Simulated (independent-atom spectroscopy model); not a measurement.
Simulated: specular X-ray reflectivity by Parratt recursion with Névot-Croce roughness and Henke factors; no beam divergence or background; θ is the grazing angle of incidence, not 2θ. Photon energy 8047.8 eV (λ = 1.5406 Å).

Q: A film of La lies on GaN (density 6.15 g/cm³, roughness 0.55 nm). What thickness, density and surface roughness give this curve?

```tsv
θ (°)	log₁₀ R
0.1	-0.05
0.15	-0.08
0.2	-0.12
0.25	-0.19
0.3	-0.34
0.35	-1.11
0.4	-1.18
0.45	-1.45
0.5	-1.84
0.55	-2.25
0.6	-2.46
0.65	-2.48
0.7	-2.53
0.75	-2.67
0.8	-2.91
0.85	-3.23
0.9	-3.48
0.95	-3.50
1	-3.47
1.05	-3.50
1.1	-3.64
1.15	-3.89
1.2	-4.20
1.25	-4.41
1.3	-4.38
1.35	-4.31
1.4	-4.34
1.45	-4.48
1.5	-4.73
1.55	-5.08
1.6	-5.31
1.65	-5.24
1.7	-5.14
1.75	-5.15
1.8	-5.29
1.85	-5.55
1.9	-5.95
1.95	-6.26
2	-6.13
2.05	-5.98
2.1	-5.97
2.15	-6.10
2.2	-6.38
2.25	-6.84
2.3	-7.31
2.35	-7.10
2.4	-6.87
2.45	-6.83
2.5	-6.94
2.55	-7.23
```

A: The curve was made with thickness 12.3 nm, density 5.88 g/cm³ and roughness 0.68 nm. In a fit the fringe spacing fixes the thickness, the fringe contrast the density (the film is lighter than the substrate, whose critical angle can dominate), and the decay at high angle the roughness. Three successive clear minima on this grid, from 1.6° to 2.3°, give λ/(2Δsin θ) ≈ 13 nm without a refraction correction.
